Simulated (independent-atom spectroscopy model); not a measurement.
## X-ray fluorescence of Pr₂SO₂

Material: Pr₂SO₂, density 6.002 g/cm³ (from a DFT-relaxed cell). Calculated with the Sherman equation for a thick sample under monochromatic light: primary fluorescence only, ideal detector. Only a fixed set of main lines is modelled (Kα, Kβ; from Sc Lℓ, Lη, Lα, Lβ1-4,6,15, Lγ1-3; from Gd Mα and Mβ, which are rough), and Siegbahn partners within 80 eV are merged at their weighted mean. Lines under 1 keV or 0.3 % are left out.

Input settings:

```yaml
task: "xrf"
elements: ["Pr", "S", "O"]
counts: [2, 1, 2]
density: 6.002   # g/cm^3
photon_energy: 40.0   # keV
incidence_angle: 30   # deg
take_off_angle: 60   # deg
```

Conditions: 40 keV photons, incidence 30°, take-off 60° from the surface.

```
energy (keV)  assignment  relative intensity  depth (μm)
       2.307     S Kα1,2                0.55        0.86
       4.453       Pr Lℓ                 2.9         3.8
       4.929       Pr Lη                 1.6         4.9
       5.031    Pr Lα1,2               100.0         5.2
       5.489      Pr Lβ1                78.1         6.4
       5.497      Pr Lβ4                26.0         6.5
       5.593      Pr Lβ3                41.2         6.7
       5.660      Pr Lβ6                 1.2         6.9
       5.851   Pr Lβ2,15                23.8         7.5
       6.327      Pr Lγ1                 7.5         3.7
       6.610    Pr Lγ2,3                 7.3         3.1
```

The depth is the 1/e sampling depth of each line in this geometry.

Task: How do the shares of the listed intensity compare with the atomic fractions?

Result: Pr: 99.8 % of the intensity, 40.0 % of the atoms; S: 0.2 % of the intensity, 20.0 % of the atoms. Excitation, fluorescence yield and absorption in the matrix differ from line to line. No peak is listed for O (not excited, outside the range or under the cut).
